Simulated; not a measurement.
ZnSe:
```
ZnSe
1.0
    0.00000     2.60653     2.60653
    2.60653     0.00000     2.60653
    2.60653     2.60653     0.00000
Zn Se
1 1
Direct
  0.00000   0.00000   0.00000
  0.50000   0.50000   0.50000
```

Relaxed with LDA. Special points in fractions of this cell's reciprocal vectors: Γ (0.000, 0.000, 0.000); X (0.500, 0.000, 0.500); U (0.625, 0.250, 0.625); K (0.375, 0.375, 0.750); L (0.500, 0.500, 0.500); W (0.500, 0.250, 0.750).

**Question.** List the band energies nearest the Fermi level at these points for LDA (plane waves, PAW).

**Answer.** In eV from the Fermi level; about four levels below and three above (degenerate sets whole), none deeper than 8.9 eV; … stands for higher levels left out; points with the same levels are listed once.

| k | below | above |
|---|---|---|
| Γ | -6.82 -6.82 -6.82 -0.51 -0.51 -0.51 | 1.08 … |
| X | -5.57 -2.71 -2.71 -1.15 | 4.83 … |
| U | -6.46 -4.81 -4.75 -1.89 | 1.12 6.73 8.69 |
| L | -6.68 -6.68 -5.93 -0.05 -0.05 | 3.25 4.91 4.91 |
| W | -6.36 -4.27 -4.27 -4.10 | 3.27 5.99 … |

Space group Fm-3m (rock salt). This is a known high-pressure phase of the composition, computed here at zero pressure and temperature. The cell was relaxed with LDA under the symmetry of its start; whether a distortion lowers the energy is not shown. Scalar-relativistic: spin–orbit coupling is off unless named, which matters more the heavier the elements.

Potentials: the earlier of the program's two PAW sets. The files were generated under PBE; for other functionals the program regenerates the frozen cores, and for LDA and PBEsol the local potential too.
